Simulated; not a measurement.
Screening note. A working magnet needs a large saturation polarisation and a Curie temperature well above its operating point.

The yardstick is fcc Ni. Operating temperature 450 K. The collinear order of each row was imposed and found stable against small rotations, which does not prove it the lowest.

Where the numbers come from: net moment, T_C, mean-field T_C: PBEsol, couplings at constrained moments, classical spins; volume per atom: cell as filed or relaxed beforehand, not relaxed at this level.

No claim is made that these are known or stable phases: hcp Ni. Magnetic states: CoPt ferromagnetic, as set for this run; MnSi ferromagnetic, as set for this run; hcp Co ferromagnetic, as set for this run; hcp Ni ferromagnetic, as set for this run; fcc Ni ferromagnetic, as set for this run. Cells under pressure at the level used (negative: too large): CoPt −7 GPa, MnSi −2 GPa, hcp Co −6 GPa, hcp Ni −3 GPa, fcc Ni −2 GPa. Spin–orbit coupling is left out unless named.

| crystal | net moment (μB/atom) | V (Å³/atom) | T_C, Tyablikov (K) | T_C, mean field (K) |
|---|---|---|---|---|
| CoPt (P4/mmm) | 1.12 | 13.36 | 650 | 880 |
| MnSi (P2₁3) | 0.43 | 11.27 | 95 | 250 |
| hcp Co | 1.59 | 10.64 | 1400 | 1800 |
| hcp Ni | 0.62 | 10.57 | 450 | 560 |
| fcc Ni, reference | 0.61 | 10.49 | 490 | 590 |

Definitions used: μ₀M_s = μ₀μ_B × moment/V = 11.65 T × moment/V; ceiling (μ₀M_s)²/4μ₀ = 198.9 × (μ₀M_s)²; reduced temperature by the Tyablikov value (over 1: not ordered).

Q: Compute saturation polarisation, energy-product ceiling and T/T_C for CoPt, showing the steps.

A: 
1. μ₀M_s = 11.65 × 1.12/13.36 = 0.977 T
2. energy-product ceiling: 198.9 × 0.977² = 190 kJ/m³
3. T/T_C: 450/650 = 0.69

Q: Which order results for saturation polarisation (highest first)?

A: The same steps for every row:

```csv
crystal,μ₀M_s (T),energy-product ceiling (kJ/m³),T/T_C
CoPt (P4/mmm),0.977,190,0.69
MnSi (P2₁3),0.444,39,4.74
hcp Co,1.741,600,0.32
hcp Ni,0.683,93,1.00
"fcc Ni, reference",0.677,91,0.92
```

Ranking by saturation polarisation, highest first: hcp Co (1.741 ± 0.072), CoPt (0.977 ± 0.040), hcp Ni (0.683 ± 0.028) ≈ fcc Ni (0.677 ± 0.028), MnSi (0.444 ± 0.018). The ± follows from allowances picked for this note (net moment 4 %, volume per atom 1 %), carried to first order and added in quadrature; ≈ joins neighbours closer than their two ± added in quadrature. 2 of the 4 others clearly beat the reference on this figure.

Moments are for 0 K. Mean field overestimates T_C; couplings of metals are not converged in the k mesh. The energy-product ceiling also needs a large anisotropy, which is not computed here. The rows are a sample and no shortlist: familiar crystals first, some related and some not, whatever their agreement with measurement; tables with many equal figures were not kept. Limits of the draw: over 0.05 μB an atom. As a rule kept out of such tables: 4f compounds, cells found unstable in the tests at hand, cells close to a higher symmetry, and runs set to a pressure or over 12 % in volume from the crystal's fullest run.
